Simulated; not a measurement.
A run. Input:

Input:
```yaml
crystal:
  lattice:
    - [-1.9611878069, 1.9611878069, 5.0426932941]
    - [1.9611878069, -1.9611878069, 5.0426932941]
    - [1.9611878069, 1.9611878069, -5.0426932941]
  atoms:
    - { symbol: Y, position: [0.0, 0.0, 0.0] }
    - { symbol: Co, position: [0.75, 0.25, 0.5] }
    - { symbol: Co, position: [0.25, 0.75, 0.5] }
    - { symbol: Ge, position: [0.6284075834, 0.6284075834, 0.0] }
    - { symbol: Ge, position: [0.3715924166, 0.3715924166, 0.0] }
kpoints:
  mp_grid: { grid: [15, 15, 15] }
  band_path:
    path:
      - [[0.0, 0.0, 0.0], [0.0, 0.0, 0.5], [0.25, 0.25, 0.25], [0.0, 0.5, 0.0], [0.0, 0.0, 0.0], [0.5, 0.5, -0.5], [0.2878140565, 0.7121859435, -0.2878140565]]  # Γ-X-P-N-Γ-M-S
      - [[-0.2878140565, 0.2878140565, 0.2878140565], [0.0, 0.0, 0.0]]  # S_0-Γ
      - [[0.0, 0.0, 0.5], [-0.075628113, 0.075628113, 0.5]]  # X-R
      - [[0.5, 0.5, -0.075628113], [0.5, 0.5, -0.5]]  # G-M
    npoints: 12
hamiltonian:
  xc: r2scan
  pseudopotentials: { kind: paw }
scf:
  n_extra_bands: 10
  convergence: { dr2_threshold: 0.0000000001 }
  occupations: { method: gaussian, width: 0.05 }
checkpoint: { write: metal.run }
output:
  forces: true
  stress: true
  eigenvalues: true
  cutoff_correction: 700 eV
  dos:
    e_range: [-15.0, 12.0]
    de: 0.05
    nscf_kmesh: { grid: [22, 22, 22] }
    projected: { site_lists: { cell: [Co, Ge, Y] } }
```

Output (shortened):

```
basis.fft_grid_basis auto: the FFT boxes are laid along the combinations [[1, 0, 1], [0, 1, 1], [0, 0, 1]] of the cell's own vectors, 3.922, 3.922 and 5.755 Å …
Pseudopotential: Y, paw, valence charge 11
Pseudopotential: Co, paw, valence charge 17
Pseudopotential: Ge, paw, valence charge 14
Functional definition: r2SCAN
Crystal: 5 atoms, lattice volume = 77.582 Å³
Basis set: ecut = 500 eV, 2003 PW (Γ), FFT grids on a1+a3, a2+a3, a3, exchange–correlation on 120×120×180 points (64 copies of the dense FFT grid, shifted against one another)
Bands: 47, of which v1, the nominal top of the filled ones, is band 37 counted from 1 (36 counted from 0)
Symmetry: 16 space group operations
Space group: I4/mmm (ITA 139), of the structure as read, at distance tolerance 4.3e-5 Å
k-points: 288 of 3375
SCF iter   1: F=—  HF=-22731.281011 eV  |F-HF|=—  |Δ(HF+E_count)|=         —  Δρ=2.02e-2  dr2=2.79e-1  dr2_τ=9.02e-2  ethr=1.77e-3  ⟨swp⟩=6.0  Hψ=47165  notcnv=0  defer=86
preconditioner: auto → Kerker (q_TF=auto, 2.701 Å⁻¹)
SCF iter   2: F=—  HF=-22731.412303 eV  |F-HF|=—  |Δ(HF+E_count)|=   1.31e-1  Δρ=1.63e-2  dr2=1.26e-1  dr2_τ=1.84e-3  ethr=3.82e-4  ⟨swp⟩=2.3  Hψ=22370  notcnv=0  defer=745
SCF iter   3: F=—  HF=-22731.403064 eV  |F-HF|=—  |Δ(HF+E_count)|=   9.24e-3  Δρ=1.02e-2  dr2=8.51e-2  dr2_τ=3.26e-4  ethr=1.72e-4  ⟨swp⟩=2.0  Hψ=18198  notcnv=0  defer=745
SCF iter   4: F=—  HF=-22731.396536 eV  |F-HF|=—  |Δ(HF+E_count)|=   6.53e-3  Δρ=2.87e-3  dr2=1.00e-2  dr2_τ=4.42e-4  ethr=1.17e-4  ⟨swp⟩=2.0  Hψ=14824  notcnv=0  defer=745
SCF iter   5: F=—  HF=-22731.396154 eV  |F-HF|=—  |Δ(HF+E_count)|=   3.82e-4  Δρ=2.06e-3  dr2=2.82e-3  dr2_τ=3.92e-5  ethr=1.38e-5  ⟨swp⟩=2.2  Hψ=18807  notcnv=0  defer=724
SCF iter   6: F=—  HF=-22731.396107 eV  |F-HF|=—  |Δ(HF+E_count)|=   4.62e-5  Δρ=5.48e-4  dr2=4.05e-4  dr2_τ=6.46e-6  ethr=3.86e-6  ⟨swp⟩=2.1  Hψ=16255  notcnv=0  defer=708
SCF iter   7: F=—  HF=-22731.396113 eV  |F-HF|=—  |Δ(HF+E_count)|=   5.40e-6  Δρ=6.70e-4  dr2=3.14e-4  dr2_τ=3.71e-6  ethr=5.55e-7  ⟨swp⟩=2.1  Hψ=15969  notcnv=0  defer=707
SCF iter   8: F=—  HF=-22731.396102 eV  |F-HF|=—  |Δ(HF+E_count)|=   1.07e-5  Δρ=1.07e-4  dr2=6.80e-6  dr2_τ=9.49e-8  ethr=4.30e-7  ⟨swp⟩=1.7  Hψ=13668  notcnv=0  defer=707
SCF iter  14: F=-22731.396112 eV  HF=-22731.396112 eV  |F-HF|=1.09e-11  |Δ(HF+E_count)|=  7.28e-12  Δρ=8.91e-8  dr2=4.61e-12  dr2_τ=1.28e-12  ethr=1.00e-12  ⟨swp⟩=9.2  Hψ=47824  notcnv=0
SCF 1 converged in 14 iterations: F = -22731.396112 eV  dr2 = 4.61e-12
NSCF: frozen V_eff on 112 k-points
NSCF: frozen V_eff on 834 k-points
SCF converged after 14 iterations
Free energy (F): -22731.396112 eV
Harris-Foulkes:  -22731.396112 eV  (|F-HF|=1.09e-11)
Internal energy: -22731.393560 eV  (E = F + TS)
E sigma→0 (E₀):  -22731.394836 eV
Entropy (-TS):   -0.002552 eV (-0.510 meV/atom)
Estimated correction to a cutoff of 700 eV: -0.007584 eV
Fermi energy:    14.800775 eV
--- Per-component energies (eV) ---
  E_band       = -863.368422
  E_kinetic    = 1445.716719
  E_local      = -12365.356471  (includes V_loc(G=0)·N_el)
  E_nonlocal   = 1809.560386
  E_hartree    = 5373.994863
  E_xc         = -625.795971
  E_vxc        = -824.303936  (∫ρ·V_xc dr)
  E_paw        = -9963.176555  (= ΣΔE_a)
  E_vpaw       = -1726.674637  (= ΣTr[D̂ρ^β])
  E_aug_tail   = 0.000106  (compensation charges beyond the density's cutoff)
  E_vtau       = 49.699721  (kinetic-family band-sum trace: ∫τ·v_τ [+ j·A + Jᵃ·Aᵃ] dr)
  E_ewald      = -8403.420739
  E_core_change = -2.915897  (= ΣΔE_core)
  E_smearing   = -0.002552  (= −TS)
  E_closure    = 0.000000  (closes the sum)
  Σ components = -22731.396112   (vs F -22731.396112, Δ=0.00e0)
  [band-id]    e_kinetic+e_local+e_nonlocal+2·e_hartree+e_vxc+e_vpaw+e_augmentation_tail+e_vtau = -863.368385   (vs E_band -863.368422, Δ=3.66e-5)
--- Forces (eV/Å), atoms counted from 1 ---
  atom   1  Y      0.00000000     0.00000000     0.00000000
  atom   2  Co     0.00000000     0.00000000     0.00000000
  atom   3  Co     0.00000000     0.00000000     0.00000000
  atom   4  Ge     0.00000000     0.00000000    -0.00074985
  atom   5  Ge     0.00000000     0.00000000     0.00074985
  max |Σ_I F_I| component: 1.73e-17 eV/Å
--- Stress (GPa, compression-positive) ---
        0.011802       0.000000       0.000000
        0.000000       0.011802       0.000000
        0.000000       0.000000       0.010213
  P = ⅓ Tr σ = 0.0113 GPa (0.113 kbar)
--- Band table (eV; the first three rows and the last of 288) ---
  k-point 0: bands = ["-83.5036", "-83.4946", "-45.4483", "-45.4483", "-45.3947", "-45.3947", "-45.2416", "-45.2300", "-29.3357", "-10.1910", "-10.1445", "-10.1445", "-10.0774", "-10.0774", "-10.0717", "-10.0685", "-10.0557", "-10.0413", "-10.0374", …
  k-point 1: bands = ["-83.5034", "-83.4948", "-45.4485", "-45.4457", "-45.3973", "-45.3944", "-45.2413", "-45.2302", "-29.3349", "-10.1910", "-10.1451", "-10.1438", "-10.0777", "-10.0773", "-10.0714", "-10.0678", "-10.0572", "-10.0404", "-10.0375", …
  k-point 2: bands = ["-83.5028", "-83.4953", "-45.4493", "-45.4386", "-45.4046", "-45.3938", "-45.2406", "-45.2309", "-29.3329", "-10.1909", "-10.1466", "-10.1423", "-10.0788", "-10.0770", "-10.0705", "-10.0660", "-10.0611", "-10.0412", "-10.0354", …
  k-point 287: bands = ["-83.5035", "-83.4947", "-45.4477", "-45.4477", "-45.3953", "-45.3952", "-45.2414", "-45.2301", "-29.3350", "-10.1952", "-10.1515", "-10.1513", "-10.0780", "-10.0696", "-10.0694", "-10.0619", "-10.0475", "-10.0466", "-10.0313", …
```

Cost: very roughly 4 core-minutes on shared cores.

The first step of the workflow began from a Materials Project structure, measured or hypothetical; the Crystallography Open Database copy checked does not list it. Whether it is the stable phase at ambient conditions was not checked. The r²SCAN relaxation kept the symmetry of its start; its stability against distortions is not shown here. The run is not spin-polarised. Scalar-relativistic: spin–orbit coupling is off unless named, which matters more the heavier the elements.

Potentials: the later of the program's two PAW sets.

The program is a plane-wave DFT code.
